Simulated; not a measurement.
NaCl (rock salt, Fm-3m) at seven volumes, PBEsol in a plane-wave PAW code, scaled uniformly. One row is withheld.

```tsv
V (Å³/atom)	P (GPa)	gap on the k-mesh (eV)
19.997	3.05	5.39
20.656	1.85	5.26
21.315	0.85	5.13
21.975	0.00	5.01
22.634	?	?
23.293	-1.31	4.80
23.952	-1.82	4.71
```

Q: Fit the shown pressures and predict the withheld one.

A: Third-order Birch–Murnaghan: P = (3/2)B₀(x^(7/2) − x^(5/2))[1 + (3/4)(B′ − 4)(x − 1)] with x = (V₀/V)^(2/3). Least squares on the six rows gives V₀ = 21.976 Å³/atom, B₀ = 25.85 GPa, B′ = 4.71. At V = 22.634, x = 0.9805 and P = -0.71 GPa. The run itself gave -0.71 GPa.

Q: Do the same for the gap.

A: A parabola in y = ln(V/V₀) gives E_g = 5.01 + (-3.8)y + (3)y² eV; at y = 0.0295 that is 4.90 eV. The run gave 4.90 eV.

Symmetry was held in the PBEsol relaxation.

Potentials: the earlier of the program's two PAW sets. The files were generated under PBE; for other functionals the program regenerates the frozen cores, and for LDA and PBEsol the local potential too.
